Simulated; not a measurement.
One crystal and one scan (energy against volume) at two levels, PBE (plane waves to 420 eV, PAW, scalar-relativistic) and PBEsol (plane waves to 420 eV, PAW, scalar-relativistic), each from its own relaxed cell and on its own mesh.

The crystal is ZnGeP2 (chalcopyrite); the cell is scaled evenly about its relaxed volume V₀.

Energies are smeared free energies. Relaxed ZnGeP2 has the space group of a phase filed in the COD or a table of measured cells, and wasn't matched to it further. The PAW data are the program's earlier set. ZnGeP2 was relaxed with its symmetry unable to fall. With the shape held, the modulus is that of even scaling; a crystal free to change shape is softer. Both scans cover V/V₀ from 0.900 to 1.100.

```csv
quantity,run 1,run 2
Lattice constant a (Å),5.424,5.500
Lattice constant c (Å),10.71,10.85
Relaxed volume (Å³/atom),19.69,20.50
Pressure at the smallest volume (GPa),11.1,10.0
Energy cost of the largest compression (meV/atom),62.2,57.8
Energy cost of the largest expansion (meV/atom),42.8,39.7
Bulk modulus at fixed cell shape B₀ (third-order Birch-Murnaghan fit) (GPa),83.2,74.2
Pressure for 5 % compression (fit) (GPa),4.8,4.3
```

**Question.** Which run is which level?

**Answer.** Run 2 is PBE, run 1 is PBEsol. PBE gives the higher value for: lattice constant a; lattice constant c; relaxed volume. PBE gives the lower value for: pressure at the smallest volume; energy cost of the largest compression; energy cost of the largest expansion; bulk modulus at fixed cell shape B₀; pressure for 5 % compression.

(A scan under strain: stresses follow from slopes of the energy per volume, elastic moduli from its curvatures.)
